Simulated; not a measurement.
**Energy landscape near a Ti$_{3}$Ag structure**

Method: DFT PBE, scalar-relativistic, plane waves, PAW.

Settings: cutoff 420 eV, Γ-centred mesh 10×10×10 on the computed 4-atom cell, Gaussian smearing of 0.10 eV; no spin polarisation.

Reference cell:

```
Ti Ag
1.0
     4.18700    0.00000    0.00000
     0.00000    4.18700    0.00000
     0.00000    0.00000    3.95000
Ti Ag
3 1
Direct
  0.00000 0.50000 0.50000
  0.50000 0.00000 0.50000
  0.50000 0.50000 0.00000
  0.00000 0.00000 0.00000
```

Each variant moves atoms of this cell by the vectors given, if any (Å), and then applies a symmetric strain (tensor components, Cartesian axes). The reference cell isn't relaxed at this level. Energies are per atom at zero smearing, counted from the lowest variant. Pressure is positive in compression.

1. strain (xx yy zz yz xz xy, %) 0.29 0.29 3.28 0.00 0.00 0.00
2. strain (xx yy zz yz xz xy, %) -4.98 -4.98 4.02 0.00 0.00 0.00
3. no strain; moves: Ti3 (0.012, -0.026, 0.085)
4. strain (xx yy zz yz xz xy, %) 5.49 5.49 -0.51 0.00 0.00 0.00
5. no strain; moves: Ti3 (0.375, 0.000, 0.000)
6. strain (xx yy zz yz xz xy, %) -3.76 -3.76 2.24 0.00 0.00 0.00; moves: Ti1 (0.000, 0.000, -0.097); Ti2 (0.000, 0.000, -0.097); Ti3 (0.000, 0.000, 0.060); Ag4 (0.000, 0.000, 0.133)

```csv
result,ΔE (meV/atom),P (GPa),largest force (eV/Å)
A,83.7,1.22,2.04
B,75.3,-9.80,0.00
C,0.0,-0.70,0.50
D,9.7,7.05,0.00
E,2.4,-4.68,0.00
F,73.8,8.24,1.74
```

Task: Which variant gave which result?

Result: A is 5, B is 4, C is 3, D is 2, E is 1, F is 6.

Cost: 6 timed runs behind this (PBE single point; inputs of 4 atoms) needed 13 to 97 s of wall time each (median 20 s), on one thread (processor not recorded). Launch command: `dft run input.yaml --threads 1 --pin off --max-ram 1331MiB --backend cpu --events-out ev --progress --plain --runs-dir out`. The program was a development build.
